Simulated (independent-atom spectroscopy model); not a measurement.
Model calculation of the angle-resolved photoelectron peak ratio of a uniform film on a substrate, with effective attenuation lengths from TPP-2M inelastic mean free paths (nominal band gaps) corrected for elastic scattering by the single-scattering albedo, Dirac-Hartree-Slater cross sections, magic-angle geometry in the dipole approximation. Angles are from the surface normal. Film CeO₂ (6.36 g/cm³) on Si (2.33 g/cm³), photon energy 9251.7 eV, peaks Ce 2p3/2 (film) and Si 1s (substrate).

Attenuation lengths: 4.42 nm for the film peak in the film, 8.50 nm for the substrate peak in the film and 12.1 nm in the substrate.

Task: The model is R = R∞·[1 − exp(−d/(L_f cos θ))]/exp(−d/(L_s cos θ)), with L_f and L_s the lengths of the film and substrate peaks in the film, and R∞ = 2.009 the ratio of the two bulk signals. How thick is the film?

```
emission angle (°)  film/substrate ratio
                 0                  1.46
                10                  1.48
                20                  1.56
                30                  1.70
                40                  1.94
                45                  2.12
                50                  2.35
                55                  2.68
```

Result: d = 3.1 nm. At normal emission 1 − exp(−d/L_f) = 0.504 and exp(−d/L_s) = 0.694, which gives R ≈ 1.46.
